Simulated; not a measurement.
WN in space group P-6m2 (No. 187; N on 1a, W on 1d) at seven volumes, LDA (plane waves, PAW), shape and atoms relaxed at each. One row is withheld.

| V (Å³/atom) | P (GPa) |
|---|---|
| 9.002 | 49.07 |
| 9.298 | 29.99 |
| 9.595 | 13.77 |
| 9.892 | 0.00 |
| 10.189 | -11.67 |
| 10.485 | ? |
| 10.782 | -30.03 |

Q: Fit the shown pressures and predict the withheld one.

A: P = (3/2)B₀(x^(7/2) − x^(5/2))[1 + (3/4)(B′ − 4)(x − 1)] with x = (V₀/V)^(2/3). Least squares on the six rows gives V₀ = 9.892 Å³/atom, B₀ = 422 GPa, B′ = 4.44. At V = 10.485, x = 0.9619 and P = -21.59 GPa. The run itself gave -21.60 GPa.

The workflow started from an entry of the Crystallography Open Database (COD), which files this formula under 2 space groups. Whether it is the stable phase at ambient conditions was not checked. The LDA relaxation kept the symmetry of its start; of distortions, only those at the zone centre were tested. No spin polarisation was allowed. Spin–orbit coupling is left out wherever it is not named.

Potentials: the earlier of the program's two PAW sets. The files were generated under PBE; for other functionals the program regenerates the frozen cores, and for LDA and PBEsol the local potential too.
